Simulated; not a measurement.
Relaxed-ion elastic tensor of LuIn₃ (Cu3Au type, Pm-3m) in GPa (Voigt order), PBEsol (plane waves, PAW); density 9.34 g/cm³, 23.09 Å³ per atom.

```
97.6  45.9  45.9   0.0   0.0   0.0
45.9  97.6  45.9   0.0   0.0   0.0
45.9  45.9  97.6   0.0   0.0   0.0
 0.0   0.0   0.0  30.2   0.0   0.0
 0.0   0.0   0.0   0.0  30.2   0.0
 0.0   0.0   0.0   0.0   0.0  30.2
```

**Question.** Is the crystal mechanically stable?

**Answer.** Yes: the smallest eigenvalue of C is 30.2 GPa.

**Question.** Work out the Voigt, Reuss and Hill averages.

**Answer.** K_V = 63.1, K_R = 63.1, K_H = 63.1; G_V = 28.5, G_R = 28.3, G_H = 28.4 GPa.

**Question.** Give Young's modulus, Poisson's ratio, Pugh's ratio and the universal anisotropy index.

**Answer.** E = 9KG/(3K + G) = 74.1 GPa; ν = 0.30; K/G = 2.22 (ductile by the Pugh limit of 1.75); A_U = 5G_V/G_R + K_V/K_R − 6 = 0.03.

**Question.** Estimate the sound speeds and the Debye temperature.

**Answer.** v_l = √((K + 4G/3)/ρ) = 3290 m/s, v_t = √(G/ρ) = 1740 m/s, mean 1950 m/s; Θ = (h/k)(3n/4πV)^(1/3) v_m = 204 K.

**Question.** Give the Zener ratio and Young's modulus along [100], [110] and [111].

**Answer.** A = 2C44/(C11 − C12) = 1.17; 1/E = S11 − 2(S11 − S12 − S44/2)Γ with Γ = 0, 1/4, 1/3 gives 68.3, 75.5, 78.2 GPa.

The workflow started from an entry of the Crystallography Open Database (COD). Whether it is the stable phase at ambient conditions was not checked. The cell was relaxed with PBEsol under the symmetry of its start; of distortions, only those at the zone centre were tested. As this level gives no gap, shear constants depend on the k-mesh and smearing (Fermi–Dirac, 0.1 eV here). Spin–orbit coupling is left out wherever it is not named.

Potentials: the later of the program's two PAW sets.
